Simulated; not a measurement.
AlIr:
```cif
data_Al4Ir4
_chemical_formula_sum 'Ir4 Al4'
_space_group_name_H-M_alt 'Fm-3m'
_space_group_IT_number 225
_space_group_name_Hall '-F 4 2 3'
_cell_length_a 4.99910
_cell_length_b 4.99910
_cell_length_c 4.99910
_cell_angle_alpha 90.000
_cell_angle_beta 90.000
_cell_angle_gamma 90.000
loop_
_atom_site_label
_atom_site_type_symbol
_atom_site_symmetry_multiplicity
_atom_site_Wyckoff_symbol
_atom_site_fract_x
_atom_site_fract_y
_atom_site_fract_z
_atom_site_occupancy
Ir1 Ir 4 a 0.00000 0.00000 0.00000 1
Al1 Al 4 b 0.50000 0.50000 0.50000 1
```
(The calculation used a cell of 2 atoms; values per cell refer to that cell.)

PBEsol (plane waves, PAW) gives no gap without spin–orbit coupling.

What happens when spin–orbit coupling is switched on?

A gap of about 0.13 eV opens (the smaller of those on the k-mesh and on the standard path; no search for the edges was made).

The start of the workflow was typed in or built on a structure type; neither database checked (COD, Materials Project) lists it. Whether it is the stable phase at ambient conditions was not checked. The cell was relaxed with PBEsol under the symmetry of its start. At this level the phase is mechanically unstable. No spin polarisation was allowed.

Potentials: the earlier of the program's two PAW sets. The files were generated under PBE; for other functionals the program regenerates the frozen cores, and for LDA and PBEsol the local potential too.
